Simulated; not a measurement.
Question: Each is relaxed and computed with DFT-PBE with PAW potentials. Which is the only metal?
A. BiB, NiAs type
B. Bi2Se3, R-3m (Bi on 6c, Se on 3a, Se on 6c)
C. BN, Pm-3n (B on 6c, N on 6d)
D. BP, zinc blende

Answer: A, BiB, NiAs type. BiB: metal; BN: gap 4.55 eV (indirect); BP: gap 1.25 eV (indirect); Bi2Se3: gap 0.69 eV. Constructed cells (a structure type filled with these elements, in neither database checked): BiB, NiAs type. Typed or built starts, not in the databases checked: BN, Pm-3n (B on 6c, N on 6d). Not the usual ambient phase: BN, Pm-3n (B on 6c, N on 6d). Weakly bound layers, chains or molecules computed without a dispersion correction, so cells and soft constants are ill determined: Bi2Se3, R-3m (Bi on 6c, Se on 3a, Se on 6c). All cells were relaxed under the symmetry of their starts (and spin orders); stability against distortions was not tested throughout. Spin–orbit coupling is left out wherever it is not named.

Potentials: the later of the program's two PAW sets.
